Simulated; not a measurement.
**AuCu3-type PaHg₃**

The computed numbers are results of PBE with spin–orbit coupling (two-component spinors) in a plane-wave PAW code at 420 eV, Γ-centred 8×8×8 mesh, 0.05 eV Gaussian smearing. The datasets are the program's generated set soft_2.

```
Pa Hg
1.0
     4.62430    0.00000    0.00000
     0.00000    4.62430    0.00000
     0.00000    0.00000    4.62430
Pa Hg
1 3
Cartesian
  0.0000 0.0000 0.0000
  0.0000 2.3121 2.3121
  2.3121 2.3121 0.0000
  2.3121 0.0000 2.3121
```

This is a trial structure made by placing the elements on a prototype's sites, so it needn't be the stable form.

Magnetic state: ferromagnetic, site spin moments Pa 0.45 μB, along [001] (Cartesian), which lowers the symmetry.

The cell is relaxed to zero pressure at this level.

Path: Γ–X–M–Γ–R–X | R–M, with Γ = (0.000, 0.000, 0.000), X = (0.000, 0.500, 0.000), M = (0.500, 0.500, 0.000), R = (0.500, 0.500, 0.500) in reciprocal vectors of the calculation's cell.

Problem. Is it a metal or an insulator, and if it has a gap, where are the band edges on this path?

Solution. A metal: bands cross the Fermi level.

Bands as a text map, energy in eV from the Fermi level (dashes), each leg drawn with the same width:
```
  1.71 |*****          *        **  ******   *     **  *       ***    
  1.43 |   *****        ***  ********  ************* ***   *****      
  1.14 |**** *********************************************************
  0.86 |**************************************************************
  0.57 |**************************************************************
  0.29 |**************************************************************
  0.00 |**************************************************************
 -0.29 |****************         ********************************     
 -0.57 |      *********         **     **     **** **********  *      
 -0.86 |               *        *       *         ****       **       
 -1.14 |     *******   **      *         *    *   ***     *   **      
 -1.43 |********   **   *            ***      **         *   * *      
 -1.71 | *          *    *    *     ** *  * **   *      *   *   *     
 -2.00 |  *          *    *        **   *  **   *       *  *     *    
 -2.29 |   *          *   *  *     *     *             *          *   
 -2.57 |               *   ***    **     ***         **            ***
 -2.86 |    *           *   *    **       ************     ***      **
 -3.14 |                 **** ****          **** **         **********
 -3.43 |     *             **** *              *** *       **    *****
 -3.71 |                  ** * **              *    *        *        
 -4.00 |      *           *   **                  *           *       
 -4.29 |       *         *                    *    * *         *      
 -4.57 |                *                          *  *         *     
 -4.86 |        *      *                     *      *  *         *    
 -5.14 |         *   **                              * **         *   
 -5.43 |**********************    ******************  **********   ***
 -5.71 |***************************************    ********    *******
 -6.00 |**************************************************************
        Γ         X         M         Γ         R         XR         M
```

Site moments are of spin, integrated over Gaussian weights of 0.5 Å, which gives about a tenth less on f atoms than spheres do. Only parallel moments were tried, so the real magnetic order may be another.

On the Pa 5f shell the spin moment is 0.54 μB and the orbital moment 0.58 μB, opposed to it, 0.04 μB net (projected on atomic orbitals, along the moments' axis).

Timing: the run behind this (4 atoms in its input, 3 SCF iterations) took 2.3 min of wall time on 4 threads (processor not recorded). The program was a development build.
